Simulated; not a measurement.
Consider the following.

MnO$_{2}$:
```cif
data_MnO2
_chemical_formula_sum 'Mn1 O2'
_space_group_name_H-M_alt 'P 1'
_space_group_IT_number 1
_cell_length_a 2.84883
_cell_length_b 2.84883
_cell_length_c 4.51123
_cell_angle_alpha 90.000
_cell_angle_beta 90.000
_cell_angle_gamma 120.000
loop_
_space_group_symop_operation_xyz
  'x, y, z'
loop_
_atom_site_label
_atom_site_type_symbol
_atom_site_fract_x
_atom_site_fract_y
_atom_site_fract_z
_atom_site_occupancy
Mn1 Mn 0.00000 0.00000 0.50000 1
O1 O 0.66667 0.33333 0.29007 1
O2 O 0.33333 0.66667 0.70993 1
```
The run is spin-polarised.

This is the r²SCAN+D4-relaxed structure.

Task: All from plane-wave PAW r²SCAN+D4, unless another level is named. Predict the Bader charges.

Result: Mn +1.97, O -0.99 e.

Space group P-3m1 (CdI2 type). The first step of the workflow began from a Materials Project structure, measured or hypothetical; the Crystallography Open Database copy checked does not list it. It is not the phase usual at ambient conditions (space group No. 136). The cell was relaxed with r²SCAN+D4 under the symmetry of its start; whether a distortion lowers the energy is not shown. Spin order of the final state: ferromagnetic, chosen from 4 collinear starts compared on coarse meshes (ties went to the first, and starts can fall back to one state), not a proven ground state. Other orbital occupations within this spin state were not tried. No Hubbard U is applied.

Potentials: the later of the program's two PAW sets.
